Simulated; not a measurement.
La (hcp (Mg type), space group No. 194) at seven volumes, DFT-PBEsol with PAW potentials, shape and atoms relaxed at each. One row is withheld.

| V (Å³/atom) | P (GPa) |
|---|---|
| 31.426 | 2.58 |
| 32.462 | 1.68 |
| 33.498 | ? |
| 34.534 | 0.00 |
| 35.570 | -0.78 |
| 36.606 | -1.48 |
| 37.642 | -2.13 |

### Question
Fit the shown pressures and predict the withheld one.

### Answer
Third-order Birch–Murnaghan: P = (3/2)B₀(x^(7/2) − x^(5/2))[1 + (3/4)(B′ − 4)(x − 1)] with x = (V₀/V)^(2/3). Least squares on the six rows gives V₀ = 34.526 Å³/atom, B₀ = 26.30 GPa, B′ = 1.22. At V = 33.498, x = 1.0204 and P = 0.81 GPa. The run itself gave 0.83 GPa.

Space group P6_3/mmc (hcp (Mg type)). The workflow started from an entry of the Crystallography Open Database (COD). Its sites differ from those of the usual phase in this space group: another stacking or structure type. The cell was relaxed with PBEsol under the symmetry of its start; whether a distortion lowers the energy is not shown. Scalar-relativistic: spin–orbit coupling is off unless named, which matters more the heavier the elements.

Potentials: the earlier of the program's two PAW sets. The files were generated under PBE; for other functionals the program regenerates the frozen cores, and for LDA and PBEsol the local potential too.
